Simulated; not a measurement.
TlCl:
```cif
data_ClTl
_chemical_formula_sum 'Tl1 Cl1'
_space_group_name_H-M_alt 'P 1'
_space_group_IT_number 1
_cell_length_a 3.91746
_cell_length_b 3.91746
_cell_length_c 3.91746
_cell_angle_alpha 90.000
_cell_angle_beta 90.000
_cell_angle_gamma 90.000
loop_
_space_group_symop_operation_xyz
  'x, y, z'
loop_
_atom_site_label
_atom_site_type_symbol
_atom_site_fract_x
_atom_site_fract_y
_atom_site_fract_z
_atom_site_occupancy
Tl1 Tl 0.00000 0.00000 0.00000 1
Cl1 Cl 0.50000 0.50000 0.50000 1
```

Relaxed with PBE+D3(BJ).

**Question.** Decompose the optical modes at the zone centre into irreducible representations, and say which are infrared and Raman allowed.

**Answer.** Point group m-3m: Γ_opt = T1u. Infrared: T1u. Raman: none.

**Question.** Assign frequencies (DFPT, PBE+D3(BJ) (plane waves, PAW); without the LO–TO term).

**Answer.** T1u 7 cm⁻¹.

Space group Pm-3m (CsCl type). The cell was relaxed with PBE+D3(BJ) under the symmetry of its start; phonons on a q-mesh show weakly imaginary modes. Scalar-relativistic: spin–orbit coupling is off unless named, which matters more the heavier the elements.

Potentials: the later of the program's two PAW sets.
